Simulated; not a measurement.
## SCF settings study, ZrTiSe4

We look at ZrTiSe4: a randomly packed, unrelaxed cell, with 6 atoms per cell.

```yaml
crystal:
  lattice:
    - [4.59097, 0.24640, -1.08712]
    - [-0.16692, 4.99075, -0.51766]
    - [0.26419, -0.30378, 6.05559]
  atoms:
    - { symbol: Se, position: [0.12465, 0.94847, 0.60860] }
    - { symbol: Se, position: [0.67958, 0.71978, 0.32483] }
    - { symbol: Ti, position: [0.62177, 0.25892, 0.81377] }
    - { symbol: Se, position: [0.05656, 0.45993, 0.63089] }
    - { symbol: Se, position: [0.91813, 0.78728, 0.97701] }
    - { symbol: Zr, position: [0.21505, 0.30733, 0.18424] }
```

Numbers behind element symbols give the atom's place in this list.

These are results of DFT, PBE, PAW, plane waves, scalar-relativistic in a development build ahead of 0.2.0, not measurements.

- Plane-wave cutoff: 420 eV
- k-point mesh: 4×4×3 (Γ-centred)
- Occupations: Fermi–Dirac smearing, 0.1 eV
- Spin: off

The starting density is a sum of atomic densities corrected by a trained network, so it is already close to self-consistency.

Launched as:
```sh
dft run input.yaml --threads 2 --pin off --max-ram 5120MiB --backend cpu --events-out ev --progress --plain --runs-dir out
```

Machine: 2 threads of Intel(R) Xeon(R) Processor @ 2.50GHz (Skylake/Cascade Lake), with other jobs on the host.

One run per row. The search for lower states is off throughout, and rows that name a mixer don't switch to direct minimisation unless they say so. “A, then B” is a new run with the settings A changed by B. Counts include iterations that the program adds to test a close or to solve more bands, and some failed runs stop two short of their limit.

```tsv
settings	iteration limit	outcome	wall time (s)	result against the default run
default SCF settings	default	converged in 8 iterations	20	reference
linear mixing, β 0.9, no preconditioner	50	cut off at the time limit after 22 iterations	610	diverges
Gaussian smearing, width 0.3 eV	50	converged in 8 iterations	15	free energy shifted by -6.3 meV/atom, zero-width estimate shifted by -0.1 meV/atom, forces change by up to 0.016 eV/Å, pressure -1.1 GPa against -1.2
cold smearing, width 0.15 eV	50	converged in 8 iterations	14	free energy shifted by +17.2 meV/atom, zero-width estimate shifted by +0.2 meV/atom, forces change by up to 0.040 eV/Å, pressure -1.3 GPa against -1.2
iteration limit 15	15	converged in 8 iterations	14	the same free energy
Fermi–Dirac width 0.001 eV, no switch to direct minimisation	50	converged in 7 iterations	14	free energy shifted by +17.0 meV/atom, zero-width estimate unchanged, forces change by up to 0.059 eV/Å, pressure -1.4 GPa against -1.2
cold smearing, width 0.3 eV	50	converged in 8 iterations	16	free energy shifted by +15.7 meV/atom, zero-width estimate shifted by +0.3 meV/atom, forces change by up to 0.040 eV/Å, pressure -1.3 GPa against -1.2
fixed occupations	50	converged in 9 iterations	21	free energy shifted by +18.7 meV/atom, zero-width estimate shifted by +1.7 meV/atom, but the bands overlap, so whole fillings don't suit this cell, forces change by up to 0.076 eV/Å, pressure -1.3 GPa against -1.2
Broyden, β 0.7, preconditioner Resta	50	converged in 10 iterations	19	the same free energy, Resta's filter was dropped, as the levels read as a metal's, so the mixing went unfiltered
Gaussian smearing, width 0.15 eV	50	converged in 8 iterations	16	free energy shifted by +11.2 meV/atom, zero-width estimate shifted by +0.1 meV/atom, forces change by up to 0.027 eV/Å, pressure -1.3 GPa against -1.2
Anderson, β 0.8, backtracking line search	50	converged in 11 iterations	22	the same free energy
```

With the default settings (MSR1 mixing, preconditioner Kerker) the run converges, with no gap on the k-mesh. At the default threshold and band count the same state takes 8 iterations at best (“default SCF settings”) and 11 at worst (“Anderson, β 0.8, backtracking line search”). 1 of 11 runs gave no result.
